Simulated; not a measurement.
KRb2ScF6:
```cif
data_F12K2Rb4Sc2
_chemical_formula_sum 'K2 Rb4 Sc2 F12'
_space_group_name_H-M_alt 'I4/m'
_space_group_IT_number 87
_space_group_name_Hall '-I 4'
_cell_length_a 6.29722
_cell_length_b 6.29722
_cell_length_c 9.15400
_cell_angle_alpha 90.000
_cell_angle_beta 90.000
_cell_angle_gamma 90.000
loop_
_atom_site_label
_atom_site_type_symbol
_atom_site_symmetry_multiplicity
_atom_site_Wyckoff_symbol
_atom_site_fract_x
_atom_site_fract_y
_atom_site_fract_z
_atom_site_occupancy
K1 K 2 b 0.00000 0.00000 0.50000 1
Rb1 Rb 4 d 0.00000 0.50000 0.25000 1
Sc1 Sc 2 a 0.00000 0.00000 0.00000 1
F1 F 8 h 0.16166 0.27639 0.00000 1
F2 F 4 e 0.00000 0.00000 0.22106 1
```
(The calculation used a cell of 10 atoms; values per cell refer to that cell.)

Relaxed at zero pressure with plane-wave PAW r²SCAN.

Question: The volume is raised by 3 % and shape and atoms relax at that volume. What pressure results, and how do the axes share the change?

Answer: -1.1 GPa; a 1.1 %, b 1.1 %, c 0.8 %; the energy rises by 2 meV/atom.

Question: The gap sampled on the k-mesh is 7.54 eV before. And after?

Answer: 7.39 eV.

Question: Give the new structure.

Answer: 
Space group I4/m (No. 87); a = 6.367 Å, b = 6.367 Å, c = 9.224 Å, α = 90.00°, β = 90.00°, γ = 90.00°

| atom | site | symmetry | x | y | z |
|---|---|---|---|---|---|
| K | 2b | 4/m.. | 0.0000 | 0.0000 | 0.5000 |
| Rb | 4d | -4.. | 0.0000 | 0.5000 | 0.2500 |
| Sc | 2a | 4/m.. | 0.0000 | 0.0000 | 0.0000 |
| F | 8h | m.. | 0.1614 | 0.2738 | 0.0000 |
| F | 4e | 4.. | 0.0000 | 0.0000 | 0.2200 |

The phase is kept; no other phase was compared at this pressure.

The first step of the workflow began from a Materials Project structure, measured or hypothetical; the Crystallography Open Database files this formula in space group No. 87, but the cells were not matched. Its standing as an ambient phase is unchecked. Symmetry was held in the r²SCAN relaxation; whether a distortion lowers the energy is not shown. The run is not spin-polarised. Scalar-relativistic: spin–orbit coupling is off unless named, which matters more the heavier the elements.

Potentials: the later of the program's two PAW sets.
